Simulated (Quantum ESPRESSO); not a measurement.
Field gradients of CaCl₂ from a PBE PAW density (pw.x of a modified build of Quantum ESPRESSO, JTH datasets) with the all-electron reconstruction of Petrilli and co-workers, 25 Ha, k-mesh 4×4×6 through Γ:

```
CELL_PARAMETERS angstrom
      6.40524     0.00000     0.00000
      0.00000     6.40524     0.00000
      0.00000     0.00000     4.18433
ATOMIC_POSITIONS crystal
  Ca 0.50000 0.50000 0.50000
  Ca 0.00000 0.00000 0.00000
  Cl 0.70122 0.70122 0.00000
  Cl 0.29878 0.29878 0.00000
  Cl 0.79878 0.20122 0.50000
  Cl 0.20122 0.79878 0.50000
```
The cell was made here from a computed Materials Project entry: Cl3 and its equivalents moved by 0.04 Å along (0.71, 0.71, 0.00), space group kept. The parent is CaCl2 in P4₂/mnm; whether this form has been observed was not checked. Stability against distortions was not tested.

Vzz is the sum of three terms, each taken along its main axis: the smooth valence density, the ions (nucleus and frozen core) with the augmentation charges of all other spheres, and the all-electron minus smooth density in the atom's own sphere. The split hangs on the datasets.  Cores are frozen. Against all-electron runs on small test molecules, this scheme's |Vzz| missed by −3 to −9 % on Cl. Ca had no test against all-electron runs.

```
site                   smooth valence density  ions and other spheres  own sphere  Vzz (a.u.)
---------------------  ----------------------  ----------------------  ----------  ----------
Ca (atoms 1, 2)                         0.056                  -0.057         [?]         [?]
Cl (atoms 3, 4, 5, 6)                   0.152                  -0.185         [?]         [?]
```

**Question.** What belongs in the gaps?

**Answer.** 
- Ca (atoms 1, 2), own sphere: 0.104
- Ca (atoms 1, 2), Vzz (a.u.): 0.103
- Cl (atoms 3, 4, 5, 6), own sphere: -0.513
- Cl (atoms 3, 4, 5, 6), Vzz (a.u.): -0.546
